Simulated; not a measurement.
**Energy ranking of FeBiO₄ structures**

Method: DFT PBE, scalar-relativistic, plane waves, PAW. Settings: cutoff 420 eV, Γ-centred meshes spaced at most about 0.3 Å⁻¹, and about 0.25 Å⁻¹ or finer for metals (2π included), Gaussian smearing. Spin is collinear.

Formation energies are uncorrected and refer to the elements' standard structures at the same level (O₂ as a molecule).

All energies are static (0 K, no zero-point motion). Only the structures computed here compete, so a lower one can exist. Spin–orbit coupling, which can matter for Bi, is left out. In such compounds of Fe a zero gap at this level may well be an artefact, since no Hubbard U is applied. Another magnetic order may lie lower.

Invented guesses were relaxed alike, and ends that match in structure, energy and magnetic state were merged. ΔE counts from the first row. Coordination counts O atoms around Bi and Fe (those within 1.25 times the shortest such distance or 1.15 times the sum of covalent radii; the shortest distance is added where it is long for a bond). The ends were matched against large subsets of the Crystallography Open Database and the Materials Project, so a missing match doesn't prove that a structure is unreported.

```tsv
#	reached from	type and space group	atoms	Å³/atom	coordination	ΔE (meV/atom)	gap on mesh (eV)	moments	in databases
1	TlClO4 type (F-43m)	F-43m (No. 216)	6	16.3	Fe 4, Bi 12 from 3.0 Å	0	0.00	parallel, 0.6 μB	no match
2	HfTiB4 type (P6/mmm)	P6/mmm (No. 191)	6	11.2	Fe 12 from 2.5 Å, Bi 12 from 2.6 Å	759	0.00	parallel, 3.5 μB	no match
3	CaErAl4 type (F-43m)	F-43m (No. 216)	6	11.4	Fe 12 from 2.7 Å, Bi 12 from 2.7 Å	1404	0.00	parallel, 3.1 μB	no match
```

The lowest: Space group F-43m (No. 216), cubic, a = 7.309 Å. Fe is surrounded by 4 O at 1.64 Å; Bi has 12 O at 3.02 Å (long contacts); O is surrounded by 1 Fe at 1.64 Å, 3 O at 2.49 Å, 3 O at 2.67 Å and 3 Bi at 3.02 Å. Its energy over the elements is −0.48 eV/atom. Whether it is stable depends on the other phases of the system, which aren't compared here. An observed structure of this formula, if there is one, may be missing.

```cif
data_structure
_symmetry_space_group_name_H-M 'F-43m'
_symmetry_Int_Tables_number 216
_cell_length_a 7.3089
_cell_length_b 7.3089
_cell_length_c 7.3089
_cell_angle_alpha 90.000
_cell_angle_beta 90.000
_cell_angle_gamma 90.000
_cell_volume 390.45
loop_
_atom_site_label
_atom_site_type_symbol
_atom_site_symmetry_multiplicity
_atom_site_Wyckoff_symbol
_atom_site_fract_x
_atom_site_fract_y
_atom_site_fract_z
_atom_site_occupancy
Fe1 Fe 4 a 0.00000 0.00000 0.00000 1
Bi1 Bi 4 b 0.50000 0.00000 0.00000 1
O1 O 16 e 0.37069 0.37069 0.87069 1
```

The second: Space group P6/mmm (No. 191), hexagonal, a = 3.679 Å, c = 5.757 Å. Fe has 12 O at 2.50 Å and 2 Bi at 2.88 Å; Bi has 12 O at 2.64 Å and 2 Fe at 2.88 Å; around O lie 3 O at 2.12 Å, 3 Fe at 2.50 Å, 3 Bi at 2.64 Å and 1 O at 2.64 Å. Counting O atoms around Bi and Fe, the first has Fe 4, Bi 12 from 3.0 Å and the second has Fe 12 from 2.5 Å, Bi 12 from 2.6 Å. Cells relaxed within their symmetry can be saddle points.

```
Fe Bi O
1.0
     3.67906    0.00000    0.00000
    -1.83953    3.18616    0.00000
     0.00000    0.00000    5.75741
Fe Bi O
1 1 4
Direct
  0.00000 0.00000 0.50000
  0.00000 0.00000 0.00000
  0.33333 0.66667 0.72908
  0.33333 0.66667 0.27092
  0.66667 0.33333 0.72908
  0.66667 0.33333 0.27092
```

Some candidate types were left out of the draw beforehand, so a known form may be missing.
